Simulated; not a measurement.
**Li2BPCO7 — O-17 NMR of the central transition**

Cell: a Materials Project structure (computed, not necessarily an observed phase).

Space group P2_1/m (No. 11); a = 5.4089, b = 5.0594, c = 9.4285 Å, β = 101.91°.

```csv
site,Wyckoff,site symmetry,x,y,z
Li,4f,1,0.3112,0.0015,0.2050
B,2e,m,0.9378,0.2500,0.3343
P,2e,m,0.7077,0.7500,0.4197
C,2e,m,0.7314,0.2500,0.0758
O11,2e,m,0.2380,0.7500,0.0535
O12,2e,m,0.9551,0.2500,0.1790
O13,2e,m,0.5238,0.2500,0.1174
O14,4f,1,0.8169,0.4975,0.3640
O16,2e,m,0.2080,0.2500,0.4096
O17,2e,m,0.4248,0.7500,0.3669
```

One atom of each set is listed.

All values are calculated (DFT, r2SCAN, plane waves and PAW, scalar-relativistic, 500 eV cutoff, Γ-centred 4×5×3 k-points, Fermi–Dirac smearing 0.02 eV), not measured.

O-17 has I = 5/2 and Q = -25.58 mb (Pyykkö 2018); at 28.2 T its Larmor frequency is ν₀ = 162.8 MHz. Only the quadrupole interaction is simulated: positions count from each site's isotropic chemical shift, and J coupling is left out, as are shift anisotropy and dipolar coupling, which fast spinning averages.

Simulated pattern of one O site (fast magic-angle spinning, Gaussian broadening 0.4 kHz):

(offset (kHz), height): (-8.447, 0), (-8.107, 3), (-7.767, 6), (-7.427, 6), (-7.087, 6), (-6.747, 7), (-6.408, 7), (-6.068, 7), (-5.728, 8), (-5.388, 23), (-5.048, 74), (-4.708, 70), (-4.368, 52), (-4.028, 46), (-3.689, 43), (-3.349, 43), (-3.009, 43), (-2.669, 45), (-2.329, 49), (-1.989, 57), (-1.649, 77), (-1.309, 100), (-0.970, 41), (-0.630, 2)

Question: Which |C_Q| and η does the pattern imply?

Answer: The pattern spans 7.13 kHz before broadening and its centre of gravity is at -3.26 kHz, which fixes P_Q; the places of the horns and steps fix η. That gives P_Q = 9.41 MHz, |C_Q| = 9.40 MHz and η = 0.06, the values that the calculation gives site O14 (1 B at 1.47 Å, 1 P at 1.54 Å, angle 171°; also 2 Li at 2.83–3.32 Å). The other sites have |C_Q| = 8.20, 8.45, 8.49, 7.44, 5.71 MHz. The sign of C_Q can't be read from the pattern.

At O14 V_zz points along the line of its two bonds (within 5°).

At this cell the r2SCAN pressure is -5 GPa, so with r2SCAN the cell would shrink if it were relaxed. The entry's cell may itself be off. The largest force is 0.9 eV/Å, so the atoms aren't at the calculated equilibrium and relaxing them would move these values.

The run behind this (24 atoms in its input) took 46 s of wall time on one thread of Intel Xeon 6975P-C (Granite Rapids). The command was `dft run input.yaml --threads 1 --pin off --max-ram 2560MiB --backend cpu --events-out ev --progress --plain --runs-dir out`. The host was shared, so the time is rough. The program was a development build.
